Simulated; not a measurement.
Total density of states per atom from the unnamed program at the PBEsol level (PAW), in 0.25 eV bins, energy from the Fermi level:

```json
[
 {"E (eV)": "-7.85", "states/eV/atom": "0.10"},
 {"E (eV)": "-7.60", "states/eV/atom": "0.27"},
 {"E (eV)": "-7.35", "states/eV/atom": "0.45"},
 {"E (eV)": "-7.10", "states/eV/atom": "0.63"},
 {"E (eV)": "-6.85", "states/eV/atom": "0.55"},
 {"E (eV)": "-6.60", "states/eV/atom": "0.60"},
 {"E (eV)": "-6.35", "states/eV/atom": "0.42"},
 {"E (eV)": "-6.10", "states/eV/atom": "0.41"},
 {"E (eV)": "-5.85", "states/eV/atom": "0.56"},
 {"E (eV)": "-5.60", "states/eV/atom": "0.66"},
 {"E (eV)": "-5.35", "states/eV/atom": "0.87"},
 {"E (eV)": "-5.10", "states/eV/atom": "0.49"},
 {"E (eV)": "-4.85", "states/eV/atom": "0.03"},
 {"E (eV)": "-4.60", "states/eV/atom": "0.06"},
 {"E (eV)": "-4.35", "states/eV/atom": "0.12"},
 {"E (eV)": "-4.10", "states/eV/atom": "0.41"},
 {"E (eV)": "-3.85", "states/eV/atom": "0.94"},
 {"E (eV)": "-3.60", "states/eV/atom": "1.92"},
 {"E (eV)": "-3.35", "states/eV/atom": "1.73"},
 {"E (eV)": "-3.10", "states/eV/atom": "1.78"},
 {"E (eV)": "-2.85", "states/eV/atom": "1.30"},
 {"E (eV)": "-2.60", "states/eV/atom": "1.23"},
 {"E (eV)": "-2.35", "states/eV/atom": "1.64"},
 {"E (eV)": "-2.10", "states/eV/atom": "1.55"},
 {"E (eV)": "-1.85", "states/eV/atom": "1.78"},
 {"E (eV)": "-1.60", "states/eV/atom": "1.92"},
 {"E (eV)": "-1.35", "states/eV/atom": "2.23"},
 {"E (eV)": "-1.10", "states/eV/atom": "2.10"},
 {"E (eV)": "-0.85", "states/eV/atom": "2.23"},
 {"E (eV)": "-0.60", "states/eV/atom": "1.76"},
 {"E (eV)": "-0.35", "states/eV/atom": "0.64"},
 {"E (eV)": "-0.10", "states/eV/atom": "0.70"},
 {"E (eV)": "0.15", "states/eV/atom": "0.54"},
 {"E (eV)": "0.40", "states/eV/atom": "0.29"},
 {"E (eV)": "0.65", "states/eV/atom": "0.32"},
 {"E (eV)": "0.90", "states/eV/atom": "0.41"},
 {"E (eV)": "1.15", "states/eV/atom": "0.29"},
 {"E (eV)": "1.40", "states/eV/atom": "0.16"},
 {"E (eV)": "1.65", "states/eV/atom": "0.54"},
 {"E (eV)": "1.90", "states/eV/atom": "0.55"},
 {"E (eV)": "2.15", "states/eV/atom": "0.70"},
 {"E (eV)": "2.40", "states/eV/atom": "0.39"},
 {"E (eV)": "2.65", "states/eV/atom": "0.24"},
 {"E (eV)": "2.90", "states/eV/atom": "0.23"},
 {"E (eV)": "3.15", "states/eV/atom": "0.22"},
 {"E (eV)": "3.40", "states/eV/atom": "0.29"},
 {"E (eV)": "3.65", "states/eV/atom": "0.22"},
 {"E (eV)": "3.90", "states/eV/atom": "0.25"},
 {"E (eV)": "4.15", "states/eV/atom": "0.25"},
 {"E (eV)": "4.40", "states/eV/atom": "0.17"},
 {"E (eV)": "4.65", "states/eV/atom": "0.10"}
]
```

**Question.** Which compound is it?
A. La, dhcp (α-La type)
B. Ni3C, R-3c (Ni on 18e, C on 6b)
C. AlN, rock salt
D. FeS2, Pa-3 (Fe on 4a, S on 8c)

**Answer.** B, Ni3C, R-3c (Ni on 18e, C on 6b). Within 0.5 eV of the Fermi level: Ni 3d 80 %, C 2p 10 %. Projections are on Löwdin-orthogonalised atomic valence shells; empty p or d shells of many metals are not among them.

The workflow started from an entry of the Crystallography Open Database (COD). Its standing as an ambient phase is unchecked. The cell was relaxed with PBEsol under the symmetry of its start; whether a distortion lowers the energy is not shown. The workflow began spin-polarised and lost its moments.

Potentials: the later of the program's two PAW sets.
